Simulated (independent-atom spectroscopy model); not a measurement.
# X-ray reflectivity of ZrN / IrO₂ / CeO₂ / WO₃ / InP

Model calculation of the specular X-ray reflectivity by Parratt recursion with Névot-Croce roughness and Henke factors; no beam divergence or background; θ is the grazing angle of incidence, not 2θ. Photon energy 6930.3 eV; layers from the top.

```
layer  density (g/cm³)  thickness (nm)  roughness of its top (nm)
  ZrN             7.07            1.63                       0.54
 IrO₂            10.05            4.38                       0.54
 CeO₂             6.81            1.62                       0.36
  WO₃             6.63            16.5                       0.54
  InP             4.81       substrate                       0.33
```

(θ (°), log₁₀ R): (0.100, -0.02), (0.150, -0.03), (0.200, -0.04), (0.250, -0.05), (0.300, -0.07), (0.350, -0.11), (0.400, -0.23), (0.450, -0.51), (0.500, -0.60), (0.550, -0.83), (0.600, -1.07), (0.650, -1.20), (0.700, -1.41), (0.750, -1.78), (0.800, -2.08), (0.850, -2.26), (0.900, -2.64), (0.950, -3.44), (1.000, -3.32), (1.050, -3.15), (1.100, -3.33), (1.150, -3.23), (1.200, -3.00), (1.250, -2.99), (1.300, -3.18), (1.350, -3.37), (1.400, -3.34), (1.450, -3.38), (1.500, -3.65), (1.550, -4.18), (1.600, -4.45), (1.650, -4.45), (1.700, -4.97), (1.750, -5.76), (1.800, -4.67), (1.850, -4.55), (1.900, -4.77), (1.950, -4.67), (2.000, -4.35), (2.050, -4.28), (2.100, -4.47), (2.150, -4.74), (2.200, -4.68), (2.250, -4.59), (2.300, -4.75), (2.350, -5.24), (2.400, -5.72), (2.450, -5.48), (2.500, -5.63), (2.550, -6.75), (2.600, -6.06), (2.650, -5.57), (2.700, -5.65), (2.750, -5.93), (2.800, -5.58), (2.850, -5.29), (2.900, -5.29), (2.950, -5.52), (3.000, -5.76), (3.050, -5.61)

The reflectivity stays below one half from 0.45° on. Away from its ends the grid shows 10 minima deeper than 0.02 in log₁₀ R, and log₁₀ R is -5.6 at 3.05°.
